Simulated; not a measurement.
## Stress against strain in SnO₂

```xyz
6
Lattice="4.7374 0.0000 0.0000 0.0000 4.7374 0.0000 0.0000 0.0000 3.1864" Properties=species:S:1:pos:R:3 pbc="T T T"
Sn    0.0000    0.0000    0.0000
Sn    2.3687    2.3687    1.5932
O     1.4478    1.4478    0.0000
O     0.9208    3.8165    1.5932
O     3.2895    3.2895    0.0000
O     3.8165    0.9208    1.5932
```

Atom numbers follow the list: Sn1, Sn2, O3, O4, O5, O6.

The cell is a measured one (Crystallography Open Database entry 2101853); the temperature and pressure of the measurement aren't taken into account, and nothing was relaxed.

Spin–orbit coupling is left out, though it moves levels of the heavy atoms by tenths of an eV or more.

Theory: DFT, LDA, all-electron LAPW, scalar-relativistic.

Numerical set-up: a Γ-centred 4×4×6 k mesh, Fermi–Dirac smearing of 0.03 eV, basis error target 1 meV/atom, no spin polarisation.

The strain is applied along the Cartesian axes of the cell as listed (the other components stay zero). Fractional coordinates are held (clamped ions).

σ is the change of stress from the unstrained cell, whose pressure is -0.91 GPa (positive in compression); in σ tension is positive, so slopes are stress–strain coefficients at that pressure.

Only quantities that a quadratic follows smoothly over the whole series are listed; rougher ones are left out.

```
εxx = εyy  σzz (GPa)  σxx (GPa)
  -0.0300     -10.94     -14.97
  -0.0100      -3.28      -4.45
   0.0000       0.00       0.00
   0.0100       2.94       3.98
   0.0200       5.58       7.52
   0.0300       7.93      10.67
```

Q: Fit the series and read off the stiffness at zero strain.

A: Least-squares fits y = p0 + p1 x + p2 x² to the rows give σzz (GPa): p1 = 314, p2 = -1700; σxx (GPa): p1 = 426, p2 = -2400. So C13 + C23 = 314 GPa and C11 + C12 = 426 GPa, for these axes.

Q: One run, at εxx = εyy = -0.0200, is withheld. Predict its row.

A: The fits give -6.95, -9.49; the run gave -6.91, -9.42.

Cost: 7 timed runs behind this (inputs of 6 atoms) took 18 s to 1.8 min of wall time each (median 38 s), on 2 threads of various Arm Neoverse and Intel Xeon processors. Launch command: `dft run input.yaml --threads 2 --pin off --max-ram 8192MiB --backend cpu --events-out ev --progress --plain --runs-dir out`. The hosts were shared with other jobs. The program was a development build.
